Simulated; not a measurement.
Relaxing a structure of BaS2

The start is a database structure of BaS2 (Materials Project). Cell shape, volume and atoms are optimised at zero target pressure with PBE (plane waves to 420 eV, PAW, scalar-relativistic). The first steps use a coarse 6×6×3 k-mesh.

Starting cell:
```
BaS2
1.0
    4.68567    -2.40368     0.00000
    4.68567     2.40368     0.00000
   -4.26921     0.00000     8.04130
Ba S
2 4
Cartesian
  1.48377   1.71897   6.03097
  3.61837  -1.71897   2.01032
  1.12302  -0.70356   3.85693
  3.97912   0.70356   4.18437
  6.11373  -0.70356   0.16372
 -1.01159   0.70356   7.87758
```

Problem. Which atoms feel the largest initial force, and how large is it?

Solution. 0.27 eV/Å, on S3, S4, S5, S6 (atoms numbered as listed).

Problem. How does the volume change?

Solution. -0.7 %, from 30.19 to 29.97 Å³/atom.

Problem. How do the shortest distances between atoms change?

Solution. The closest pairs of elements (up to four, under 3.6 Å), start → end: S–S 2.11 → 2.13 Å; Ba–S 3.18 → 3.16 Å.

Problem. Write out the relaxed structure.

Solution. 
```cif
data_Ba4S8
_chemical_formula_sum 'Ba4 S8'
_space_group_name_H-M_alt 'C2/c'
_space_group_IT_number 15
_space_group_name_Hall '-C 2yc'
_cell_length_a 9.31781
_cell_length_b 4.80665
_cell_length_c 9.09442
_cell_angle_alpha 90.000
_cell_angle_beta 118.013
_cell_angle_gamma 90.000
loop_
_atom_site_label
_atom_site_type_symbol
_atom_site_symmetry_multiplicity
_atom_site_Wyckoff_symbol
_atom_site_fract_x
_atom_site_fract_y
_atom_site_fract_z
_atom_site_occupancy
Ba1 Ba 4 e 0.00000 0.13998 0.75000 1
S1 S 8 f 0.16070 0.64391 0.02073 1
```
(The calculation used a cell of 6 atoms; values per cell refer to that cell.)

The space group stays C2/c (No. 15) (the run could not lower it), with 6 atoms in the primitive cell. Final values are on a 8×8×4 k-mesh of the relaxed cell. The relaxed cell holds bonded S–S pairs (2.13 Å). No spin polarisation in the result.

The run could not lose the symmetry of its start; a randomly shaken copy of 6 atoms returns to this structure.
